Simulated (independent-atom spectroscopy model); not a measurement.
MgO: neutron scattering length density

Material: MgO, density 3.58 g/cm³ (nominal value). Computed from tabulated neutron scattering lengths and cross sections; absorption goes as the wavelength, and magnetic scattering is left out.

Input settings:

```yaml
task: "neutron"
elements: ["Mg", "O"]
counts: [1, 1]
density: 3.58   # g/cm^3
wavelength: 2.36   # A
hydrogen: "none present"
```

Wavelength 2.36 Å.

| Item | Value |
| --- | --- |
| Scattering length density | 5.98 × 10⁻⁶ Å⁻² |
| Critical q | 0.0173 Å⁻¹ |
| Absorption coefficient | 0.00443 cm⁻¹ |
| Incoherent coefficient | 0.00428 cm⁻¹ |
| N × coherent cross section (no crystal structure) | 0.420 cm⁻¹ |
| 1/e length, absorption and incoherent | 1150 mm |
| X-ray scattering length density at Cu Kα (rₑNΣf₁, Henke) | 30.5 × 10⁻⁶ Å⁻² |
